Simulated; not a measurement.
Input:

YOF:
```
YOF
1.0
    1.89560     1.09443     6.31068
   -1.89560     1.09443     6.31068
    0.00000    -2.18885     6.31068
Y O F
2 2 2
Direct
  0.74109   0.74109   0.74109
  0.25891   0.25891   0.25891
  0.62163   0.62163   0.62163
  0.37837   0.37837   0.37837
  0.13014   0.13014   0.13014
  0.86986   0.86986   0.86986
```

This is the HSE06-relaxed structure. x, y and z are the axes in which the lattice vectors are written.

Q: All from HSE06 (plane waves, PAW), unless another level is named. Estimate the band gap.

A: 6.65 eV (smallest direct gap 6.65 eV).

Q: And the conduction-band minimum?

A: off the standard path, at k = (-0.021, 0.318, -0.354).

Q: What about the valence-band maximum?

A: off the standard path, at k = (-0.036, 0.292, -0.370). Both k-points are in fractions of the reciprocal lattice vectors, and their symmetry equivalents serve equally. The smallest direct gap on the standard path is within 1 meV of the band gap, so the exact places of the edges, and whether the gap is direct, are not resolved.

Space group R-3m. The first step of the workflow began from a Materials Project structure, measured or hypothetical; the Crystallography Open Database files this formula in space group No. 166, but the cells were not matched. Whether it is the stable phase at ambient conditions was not checked. Symmetry was held in the HSE06 relaxation; whether a distortion lowers the energy is not shown. The run is not spin-polarised. The hybrid was solved on a coarse mesh, the path and, where they were found, the r²SCAN edge points; its band edges are the extreme levels among these. Scalar-relativistic: spin–orbit coupling is off unless named, which matters more the heavier the elements.

Potentials: the later of the program's two PAW sets.
